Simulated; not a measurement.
CsICl2 (space group R-3m)

```xyz
8
Lattice="6.0118 3.4709 8.0120 0.0000 3.4709 8.0120 3.0059 -1.7355 8.0120" Properties=species:S:1:pos:R:3 pbc="T T T"
Cs     0.0000     0.0000     0.0000
Cs     6.0118     0.0000    12.0180
I      6.0118     3.4709    14.0210
I      3.0059     1.7355    10.0150
Cl     6.0118     3.4709    16.5463
Cl     3.0059     1.7355    12.5403
Cl     6.0118     3.4709    11.4957
Cl     3.0059     1.7355     7.4897
```

The atoms are displaced by Q × the pattern below (from a DFPT mode at T = (0.5, 0.5, 0.5), largest move 1; Q in Å), at fixed cell. (q is in reciprocal vectors of the primitive cell; the cell shown is doubled to hold the pattern.)

```tsv
atom	x	y	z
I3	0.000	0.000	1.000
I4	0.000	0.000	-1.000
Cl5	0.000	0.000	0.967
Cl6	0.000	0.000	-0.967
Cl7	0.000	0.000	0.967
Cl8	0.000	0.000	-0.967
```

Atoms not listed stay in place.

All values below come from LDA (plane waves to 420 eV, PAW, scalar-relativistic). k mesh 7×7×7 (Γ-centred), Fermi-Dirac smearing 0.05 eV. E stands for the smeared free energy. CsICl2 was relaxed with its symmetry unable to fall. Spin-orbit coupling is left out, though I is heavy. The zero of ΔE is the undisplaced structure.

```json
[
 {"Q (Å)": "-0.100", "ΔE (meV/cell)": "33.5"},
 {"Q (Å)": "-0.067", "ΔE (meV/cell)": "14.9"},
 {"Q (Å)": "-0.033", "ΔE (meV/cell)": "3.7"},
 {"Q (Å)": "0.000", "ΔE (meV/cell)": "0.0"},
 {"Q (Å)": "0.033", "ΔE (meV/cell)": "3.7"},
 {"Q (Å)": "0.067", "ΔE (meV/cell)": "14.9"},
 {"Q (Å)": "0.100", "ΔE (meV/cell)": "33.5"}
]
```

Which DFPT wavenumber at T = (0.5, 0.5, 0.5) belongs to this mode?
A) 249 cm⁻¹
B) 36 cm⁻¹
C) 273 cm⁻¹
D) 69 cm⁻¹

D, 69 cm⁻¹. The curvature of the scan gives 69 cm⁻¹

(For displaced atoms, the force is minus the slope of the energy, and its curvature is a force constant, which sets phonon frequencies.)
